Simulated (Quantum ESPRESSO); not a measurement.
# How field gradients follow strain in MgO (Fm-3m)

```
MgO
1.0
    0.00000     2.09700     2.09700
    2.09700     0.00000     2.09700
    2.09700     2.09700     0.00000
Mg O
1 1
Direct
  0.00000   0.00000   0.00000
  0.50000   0.50000   0.50000
```
The cell was made here from a computed Materials Project entry: atoms relaxed in the unchanged cell (PBE without dispersion, pw.x of a modified build of Quantum ESPRESSO, symmetry kept). The parent is MgO in Fm-3m. Stability against distortions was not tested.

The last row's change in full: strained by +2 % along the cube axis and by -1 % across it, atoms relaxed (PBE, pw.x of Quantum ESPRESSO); the other rows go along the same path.

Method: field gradients by PBE PAW (JTH datasets; density from pw.x of Quantum ESPRESSO, gradients reconstructed from it by a script), 22.5 Ha, k-mesh 9×9×9 through Γ. Values are those of the named site's first atom. Cores are frozen. Against all-electron runs on small test molecules, this scheme's |Vzz| missed by −2 to +6 % on O. Mg had no test against all-electron runs.

Unchanged cell: Vzz Mg (a.u.) = 0.000, Vzz O (a.u.) = 0.000.

### Question
How do these values move along the path (axial strain (%): -2, -1, +1, +2)?

### Answer
```tsv
axial strain (%)	Vzz Mg (a.u.)	Vzz O (a.u.)
-2	-0.088	-0.049
-1	-0.044	-0.024
0	0.000	0.000
+1	0.042	0.024
+2	0.083	0.047
```

As single numbers, gradients under 0.02 a.u. lie near what cutoff and mesh leave (some 0.003 a.u. in our sweeps); these rows share cutoff and mesh counts, so their differences are steadier.
